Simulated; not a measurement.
EuBRh$_{3}$:
```xyz
5
Lattice="4.2175 0.0000 0.0000 0.0000 4.2175 0.0000 0.0000 0.0000 4.2175" Properties=species:S:1:pos:R:3 pbc="T T T"
Rh     0.0000     2.1088     2.1088
Rh     2.1088     0.0000     2.1088
Rh     2.1088     2.1088     0.0000
Eu     0.0000     0.0000     0.0000
B      2.1088     2.1088     2.1088
```
Starting moments (μB, in the order of the atoms Rh Rh Rh Eu B): -0.5 -0.5 -0.5 6.7 0.1.

Relaxed with r²SCAN. Special points in fractions of this cell's reciprocal vectors: Γ (0.000, 0.000, 0.000); X (0.000, 0.500, 0.000); M (0.500, 0.500, 0.000); R (0.500, 0.500, 0.500).

**Question.** List the band energies nearest the Fermi level at these points for r²SCAN (plane waves, PAW).

**Answer.** In eV from the Fermi level; about four levels below and three above (degenerate sets whole), none deeper than 8.9 eV; points with the same levels are listed once.

| k | below | above |
|---|---|---|
| Γ ↑ | -0.34 -0.34 -0.19 -0.14 | 0.62 0.72 0.72 0.72 |
| X ↑ | -0.56 -0.54 -0.27 -0.16 | 0.14 0.72 2.21 2.22 |
| M ↑ | -0.50 -0.49 -0.31 -0.04 | 0.04 2.04 2.05 |
| R ↑ | -0.68 -0.61 -0.61 -0.09 | 0.51 0.51 0.51 |
| Γ ↓ | -0.38 -0.38 -0.38 -0.02 | 0.08 0.08 0.08 |
| X ↓ | -1.31 -1.29 -1.24 -0.96 | 0.08 2.15 2.17 |
| M ↓ | -2.00 -1.99 -1.64 -1.30 -1.10 | 0.22 1.67 1.68 |
| R ↓ | -1.30 -0.12 -0.12 -0.12 | 2.47 2.47 2.49 |

Space group Pm-3m (cubic perovskite). The workflow started from an entry of the Crystallography Open Database (COD). Its standing as an ambient phase is unchecked. The cell was relaxed with r²SCAN under the symmetry of its start; whether a distortion lowers the energy is not shown. Spin order of the final state: Eu moments parallel from cell to cell, with smaller Rh moments opposed to them (ferrimagnetic); the only order run, not a proven ground state. The 4f shell is in the valence, and the state reached may lie above the lowest one. Other orbital occupations within this spin state were not tried. No Hubbard U is applied. The cell is cubic, but the electron density reached is slightly tetragonal (one Rh differs from the other two), so levels that are degenerate in Pm-3m can split, and the X points are not all equivalent. Spin–orbit coupling is left out wherever it is not named.

Potentials: the later of the program's two PAW sets.
